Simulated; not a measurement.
Level of theory: DFT, PBE+U (U_eff = 3 eV on X's open shell), scalar-relativistic, collinear spin; plane waves to 420 eV with PAW datasets, Γ-centred 8×8×8 mesh, 0.05 eV Gaussian smearing. The datasets are the program's generated set soft_2.

The calculation on Mg3X, where X is one element, gave:

- Space group: Immm (No. 71)
- Conventional cell: a = 5.166 Å, b = 5.223 Å, c = 7.432 Å, α = 90.00°, β = 90.00°, γ = 90.00°
- Volume: 25.06 Å³/atom
- Band gap: zero (metallic)
- Density of states at the Fermi level: 0.38 states/(eV·atom)
- Magnetic state: ferromagnetic (the only order tried)
- Site spin moments: X 1.00 μB
- Spin moment of the cell: 1.12 μB
- Bader charges: X -1.42; Mg 1.06, 0.18 e
- f electrons (orthogonalised atomic orbitals): X 1.29

Sites: X on 2a, Mg on 2c, Mg on 4j.

Question: Which element is X?
A. Fr
B. At
C. Pa
D. Ra

Answer: C. X is Pa, so the compound is Mg3Pa.

The structure was built from a prototype; whether the compound forms in it isn't claimed.

Open d and f shells can converge to several self-consistent states; this is the one that the run reached. Spin–orbit coupling, which matters for such heavy elements, is left out. Site moments are of spin, integrated over atomic spheres. Outside insulating oxides and halides a U of this size tends to overlocalise the f electrons and swell the cell by several per cent or more; the magnetism that it makes in a metal isn't a prediction either. No antiparallel order was tried.

Timing: the run behind this (4 atoms in its input, 2 SCF iterations) took 3.2 min of wall time on 2 threads (processor not recorded). The program was a development build.
